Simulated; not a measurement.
# YOF: vacancy hop by nudged elastic band

Run with:

```bash
dft run input.yaml --threads 4 --pin off --max-ram 8192MiB --backend cpu --events-out ev --progress --plain --runs-dir out
```

The input file (plane waves):

```yaml
crystal:
  lattice:
    - [7.65637178, -5.8e-07, -2.0e-07]
    - [-3.82818539, 6.63061275, 2.7e-07]
    - [-1.91409269, 1.10510205, 6.34838508]
  atoms:
    - { symbol: "Y", position: [0.12205796, 0.38057506, 0.72980869] }
    - { symbol: "Y", position: [0.38303211, 0.12038458, 0.27790141] }
    - { symbol: F, position: [0.18809049, 0.31966763, 0.11425102] }
    - { symbol: F, position: [0.31937452, 0.19018664, 0.88721126] }
    - { symbol: O, position: [0.05969855, 0.44132106, 0.35189185] }
    - { symbol: O, position: [0.43547765, 0.05814171, 0.64799978] }
    - { symbol: "Y", position: [0.12049754, 0.87841507, 0.72111505] }
    - { symbol: "Y", position: [0.37635501, 0.6195233, 0.28095892] }
    - { symbol: F, position: [0.18771284, 0.81709068, 0.11144117] }
    - { symbol: F, position: [0.31363012, 0.6887335, 0.88294776] }
    - { symbol: O, position: [0.06317514, 0.94526905, 0.35329755] }
    - { symbol: O, position: [0.43756157, 0.56069324, 0.64632816] }
    - { symbol: "Y", position: [0.61843552, 0.38110978, 0.72576022] }
    - { symbol: "Y", position: [0.88023109, 0.1239379, 0.27294326] }
    - { symbol: F, position: [0.68403746, 0.30909274, 0.11565804] }
    - { symbol: F, position: [0.81719631, 0.1889631, 0.88233851] }
    - { symbol: O, position: [0.55991629, 0.4462691, 0.34795873] }
    - { symbol: O, position: [0.94194371, 0.05749433, 0.6463595] }
    - { symbol: "Y", position: [0.61779043, 0.87926627, 0.72482364] }
    - { symbol: "Y", position: [0.8835315, 0.6215184, 0.27703521] }
    - { symbol: F, position: [0.81885932, 0.69099911, 0.88365498] }
    - { symbol: O, position: [0.55610485, 0.94404482, 0.34683259] }
    - { symbol: O, position: [0.94367205, 0.55846229, 0.64861964] }
kpoints:
  mp_grid: { grid: [2, 2, 2] }
magnetization:
  spin_polarized: false
scf:
  occupations: { method: fermi_dirac, width: 0.1 }
hamiltonian:
  pseudopotentials: { kind: paw }
  xc: pbe
basis:
  ecutwfc: 420
neb:
  images: 3
  relax_end_points: true
  climbing: true
  f_tol: 0.1
  max_iterations: 40
  order_check: false
  final_atoms:
    - { symbol: "Y", position: [0.12205796, 0.38057506, 0.72980869] }
    - { symbol: "Y", position: [0.38303211, 0.12038458, 0.27790141] }
    - { symbol: F, position: [0.18809049, 0.31966763, 0.11425102] }
    - { symbol: F, position: [0.31937452, 0.19018664, 0.88721126] }
    - { symbol: O, position: [0.05969855, 0.44132106, 0.35189185] }
    - { symbol: O, position: [0.43547765, 0.05814171, 0.64799978] }
    - { symbol: "Y", position: [0.12049754, 0.87841507, 0.72111505] }
    - { symbol: "Y", position: [0.37635501, 0.6195233, 0.28095892] }
    - { symbol: F, position: [0.18771284, 0.81709068, 0.11144117] }
    - { symbol: F, position: [0.68517702, 0.81739875, 1.11155084] }
    - { symbol: O, position: [0.06317514, 0.94526905, 0.35329755] }
    - { symbol: O, position: [0.43756157, 0.56069324, 0.64632816] }
    - { symbol: "Y", position: [0.61843552, 0.38110978, 0.72576022] }
    - { symbol: "Y", position: [0.88023109, 0.1239379, 0.27294326] }
    - { symbol: F, position: [0.68403746, 0.30909274, 0.11565804] }
    - { symbol: F, position: [0.81719631, 0.1889631, 0.88233851] }
    - { symbol: O, position: [0.55991629, 0.4462691, 0.34795873] }
    - { symbol: O, position: [0.94194371, 0.05749433, 0.6463595] }
    - { symbol: "Y", position: [0.61779043, 0.87926627, 0.72482364] }
    - { symbol: "Y", position: [0.8835315, 0.6215184, 0.27703521] }
    - { symbol: F, position: [0.81885932, 0.69099911, 0.88365498] }
    - { symbol: O, position: [0.55610485, 0.94404482, 0.34683259] }
    - { symbol: O, position: [0.94367205, 0.55846229, 0.64861964] }
```

Origin of the cell: a database entry, scaled a little.

The cell is 2×2×1 cells of YOF with one F taken out; atom 10 (F) hops into the empty site, 2.65 Å away before the end points are relaxed. All atoms were shaken by about 0.02 Å first.

Output (shortened):

```
Warning: neb: disabling space-group detection — the band's intermediate images generally break the endpoint symmetry, so no spatial operation reduces the k-mesh or symmetrises the density, ex […]
Pseudopotentials: kind: paw
Pseudopotential: Y, paw, valence charge 11, recommended cutoff 420 eV (normal), Y.paw
Pseudopotential: F, paw, valence charge 7, recommended cutoff 420 eV (normal), F.paw
Pseudopotential: O, paw, valence charge 6, recommended cutoff 420 eV (normal), O.paw
Functional definition: PBE
  exchange = pbe_x(kappa = kappa, mu = beta*pi^2/3)
  correlation = pbe_c(beta = beta)
parallel-image band execution: 3 concurrent image workers
NEB image 0
Crystal: 23 atoms, lattice volume = 322.285 Å³
Basis set: ecut = 420 eV, 6277 PW (Γ), exchange–correlation on 108×108×90 points (8 copies of the dense FFT grid, shifted against one another)
[… 9 lines left out …]
Initial density: superposition of atomic densities (neutral atoms: chi_scale 0, normalization atom), corrected by the library's trained network
Functional: x = pbe(κ = 0.804, μ = 0.219515), c = pbe(β = 0.066725)
SCF iter   1: F=—  HF=-41034.364246 eV  Δρ=6.28e-3  dr2=4.48e-1
SCF iter   2: F=—  HF=-41034.307870 eV  Δρ=1.02e-2  dr2=3.45e-1  defer=76
SCF iter   3: F=—  HF=-41034.264617 eV  Δρ=6.01e-3  dr2=1.44e-1  defer=76
[… 9 lines left out …]
SCF iter  13: F=—  HF=-41034.239611 eV  Δρ=1.74e-5  dr2=9.37e-7  defer=36
SCF iter  14: F=—  HF=-41034.239611 eV  Δρ=8.53e-6  dr2=2.15e-7  defer=36
SCF iter  15: F=-41034.239611 eV  HF=-41034.239611 eV  Δρ=4.84e-6  dr2=7.14e-8
NEB iter   1: max|band force component| = 1.738e0 eV/Å  barrier→ = 0.8761 eV  barrier← = 0.8763 eV  Δτ_max = 0.1178 Å  (79 SCF iters)
NEB iter   2: max|band force component| = 5.926e-1 eV/Å  barrier→ = 0.5152 eV  barrier← = 0.5153 eV  Δτ_max = 0.0504 Å  (39 SCF iters)
NEB iter   3: max|band force component| = 1.728e-1 eV/Å  barrier→ = 0.4431 eV  barrier← = 0.4432 eV  CI = image 2  Δτ_max = 0.0620 Å  (33 SCF iters)
NEB iter   4: max|band force component| = 1.040e-1 eV/Å  barrier→ = 0.4089 eV  barrier← = 0.4090 eV  CI = image 2  Δτ_max = 0.0892 Å  (34 SCF iters)
NEB iter   5: max|band force component| = 7.892e-2 eV/Å  barrier→ = 0.4016 eV  barrier← = 0.4017 eV  CI = image 2  Δτ_max = 0.0232 Å  (34 SCF iters)
NEB iter   6: max|band force component| = 8.076e-2 eV/Å  barrier→ = 0.3972 eV  barrier← = 0.3973 eV  CI = image 2  Δτ_max = 0.0000 Å  (8 SCF iters)
--- NEB band (5 images, 6 band iterations, 227 SCF iterations, 103 more in tests of the images' electronic states and relaxations of end points) ---
  forward barrier  = 0.397152 eV
  backward barrier = 0.397268 eV
  lagrangian_above_aufbau_ev (what the smearing adds, to first order; not taken off the barriers): saddle image -0.114670 eV, end points -0.059033 and -0.059800 eV
  climbing image's point = of an order that was not read
  energies are F+E_penalty+E_count in eV, relative to image 0
  image     s (Å)  Δ vs image 0  max|band force component| (eV/Å)
      0    0.0000      0.000000                                 —
      1    0.6749      0.242112                          8.076e-2
  *   2    1.3497      0.397152                          5.263e-2
      3    2.0456      0.248289                          7.861e-2
      4    2.7324     -0.000116                                 —
```

The converged band:

```json
{"image": "0", "path over all atoms (Å)": "0.00", "ΔF (eV)": "0.000", "F x": "-1.85", "y": "5.57", "z (Å)": "5.67"}
{"image": "1", "path over all atoms (Å)": "0.67", "ΔF (eV)": "0.242", "F x": "-1.42", "y": "5.82", "z (Å)": "5.97"}
{"image": "2", "path over all atoms (Å)": "1.35", "ΔF (eV)": "0.397", "F x": "-0.97", "y": "6.08", "z (Å)": "6.34"}
{"image": "3", "path over all atoms (Å)": "2.05", "ΔF (eV)": "0.248", "F x": "-0.51", "y": "6.35", "z (Å)": "6.71"}
{"image": "4", "path over all atoms (Å)": "2.73", "ΔF (eV)": "0.000", "F x": "-0.07", "y": "6.61", "z (Å)": "7.03"}
```

Highest image (2), forces in eV/Å:

```xyz
23
Lattice="7.656 0.000 0.000 -3.828 6.631 0.000 -1.914 1.105 6.348" Properties=species:S:1:pos:R:3:forces:R:3 pbc="T T T" image=2
Y    -1.905    3.274    4.617   -0.003    0.020   -0.031
Y     1.924    1.119    1.751   -0.007   -0.009   -0.023
F    -0.062    2.402    0.620   -0.003   -0.017   -0.007
F    -0.042    2.176    5.721   -0.011   -0.006   -0.002
O    -1.954    3.307    2.359   -0.007   -0.019    0.044
O     1.872    1.116    4.025    0.003    0.031    0.020
Y    -3.869    6.660    4.552    0.024    0.009   -0.031
Y    -0.047    4.419    1.861   -0.007    0.003    0.019
F    -1.768    5.344    0.545   -0.012    0.000   -0.001
F    -0.972    6.081    6.336    0.000    0.001   -0.001
O    -3.854    6.625    2.137   -0.007    0.006    0.013
O    -0.012    4.391    4.118    0.039   -0.012    0.001
Y     1.905    3.319    4.594    0.010   -0.010    0.030
Y     5.735    1.171    1.728    0.002    0.007    0.031
F     3.871    2.265    0.624    0.010    0.005    0.004
F     3.891    2.033    5.727    0.004    0.017    0.006
O     1.957    3.334    2.317   -0.006    0.006   -0.023
O     5.784    1.131    3.986    0.007   -0.005   -0.053
Y     0.041    6.651    4.482   -0.032   -0.005   -0.009
Y     3.876    4.412    1.793    0.017   -0.012    0.028
F     1.761    5.729    5.801    0.010    0.000    0.000
O     0.022    6.678    2.224    0.007    0.004   -0.004
O     3.846    4.445    4.209   -0.040   -0.014   -0.011
```

Barrier of this path: 0.40 eV forwards, 0.40 eV backwards, after 6 band iterations.

Caveats: no moments, though an odd count or open d shells may carry them; the k mesh is coarse if the cell is a metal; a small cell with a neutral vacancy and no spin, whose shape can make like sites unlike; the cell is held at a rescaled volume, and strain moves barriers; the hop was drawn among near neighbours and need not be the easiest path; few images and a loose tolerance, and neither the top nor the ends were tested for their order.

It ran for 3.8 min on 4 threads of Arm Neoverse V1, with other jobs on the host, peak memory 1.8 GiB, from the program's own first density.
